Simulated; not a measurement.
Pt:
```
CELL_PARAMETERS angstrom
      2.58157     0.00000     0.00000
     -1.29079     2.23571     0.00000
      0.00000     0.00000    26.00000
ATOMIC_POSITIONS crystal
  Pt 0.00000 0.00000 0.50000
```
The layer is periodic in x and y and isolated along z.

Relaxed with r²SCAN+D4. Special points in fractions of this cell's reciprocal vectors: Γ (0.000, 0.000, 0.000); M (0.500, 0.000, 0.000); K (0.333, 0.333, 0.000).

Task: List the band energies nearest the Fermi level at these points for plane-wave PAW r²SCAN+D4.

Result: In eV from the Fermi level; about four levels below and three above (degenerate sets whole), none deeper than 8.9 eV; … stands for higher levels left out; points with the same levels are listed once.

```
k                          below           above
-  -----------------------------  --------------
Γ        -8.22 -3.29 -3.29 -2.49  0.42 0.42 1.87
M        -6.89 -4.17 -0.66 -0.51     1.82 3.21 …
K  -3.46 -3.46 -2.88 -2.88 -0.58               …
```

Space group P6/mmm (flat triangular-type). The layer was typed in or built on a layer type; whether it exists free-standing was not checked. It is flat by the symmetry kept. Symmetry was held in the r²SCAN+D4 relaxation; its stability against distortions is not shown here. The workflow began spin-polarised and lost its moments. The cell computed holds one atom, so no antiferromagnetic order was within reach. The pairwise dispersion correction was not fitted to metals. Spin–orbit coupling is left out wherever it is not named.

Potentials: the later of the program's two PAW sets.
